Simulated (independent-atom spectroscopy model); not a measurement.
**Microprobe k-ratios of Ca₅Ir₂N₆**

Material: Ca₅Ir₂N₆, density 5.428 g/cm³ (from a DFT-relaxed cell). Simulated microprobe data: single-scattering Monte Carlo (8000 tracks, Dirac elastic cross sections, Joy-Luo stopping), k-ratios against notional pure-element standards, absorption on the way out, no fluorescence or Coster-Kronig feeding. H to Be give no line. Absorption of lines under 1 keV comes from tables that are poor there, so their k-ratios are uncertain by tens of per cent; lines near an edge of the matrix are ill-defined too.

Input settings:

```yaml
task: "epma"
elements: ["Ca", "Ir", "N"]
counts: [5, 2, 6]
density: 5.428   # g/cm^3
beam_energy: 20.0   # keV
take_off_angle: 40   # deg
```

Beam 20 keV at normal incidence, take-off angle 40°.

```
 line  mass share (%)  k-ratio  k / mass fraction  escaping fraction  mean depth (nm)
Ca Kα            30.0    0.270               0.90               0.74              480
Ir Mα            57.5    0.526               0.92               0.70              510
 N Kα            12.6   0.0201               0.16               0.05              560
```

Run: 0.93 s of CPU time on 1 thread of Intel(R) Xeon(R) Processor @ 2.60GHz (shared host), peak memory 0.87 GiB. The time includes the standards where they had not yet been cached.
